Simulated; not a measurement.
Starting cell, HfSi2 (C49 type, space group Cmcm):

```
HfSi2
1.0
    1.84139    -7.29901     0.00000
    1.84139     7.29901     0.00000
    0.00000     0.00000     3.65821
Si Hf
4 2
Cartesian
  1.84139  -6.50601   2.74365
  1.84139   6.50601   0.91455
  1.84139   3.65305   2.74365
  1.84139  -3.65305   0.91455
  1.84139  -1.54029   2.74365
  1.84139   1.54029   0.91455
```

In this cell atom 2 (Si, nearest neighbour Si at 2.421 Å; its periodic images, 3.7 Å or more away, move with it) is moved by s towards the nearest neighbour, unit vector (0.000, 0.655, -0.756); all other atoms and the cell stay fixed.

Calculation: PBE (plane waves to 420 eV, PAW, scalar-relativistic). k mesh 11×11×10 (Γ-centred), Fermi-Dirac smearing 0.05 eV. E stands for the smeared free energy. With partly filled bands, energies and forces of such displacements shift with the k mesh and the smearing. HfSi2 is run without spin polarisation. HfSi2 was relaxed with its symmetry unable to fall. Relaxed HfSi2 has the space group of a phase filed in the COD or a table of measured cells, and wasn't matched to it further. Spin-orbit coupling is left out, though Hf is heavy. ΔE is measured from the undisplaced structure.

### Question
Predict the ΔE (eV/cell) at s (Å) = -0.730, -0.438, -0.292, -0.146, 0.584, 0.730.

### Answer
```json
[
 {"s (Å)": "-0.730", "ΔE (eV/cell)": "2.470"},
 {"s (Å)": "-0.438", "ΔE (eV/cell)": "0.927"},
 {"s (Å)": "-0.292", "ΔE (eV/cell)": "0.424"},
 {"s (Å)": "-0.146", "ΔE (eV/cell)": "0.110"},
 {"s (Å)": "0.584", "ΔE (eV/cell)": "2.948"},
 {"s (Å)": "0.730", "ΔE (eV/cell)": "5.586"}
]
```

(A displaced cell: forces are minus the slopes of the energy, force constants its curvatures, and phonons follow from these.)
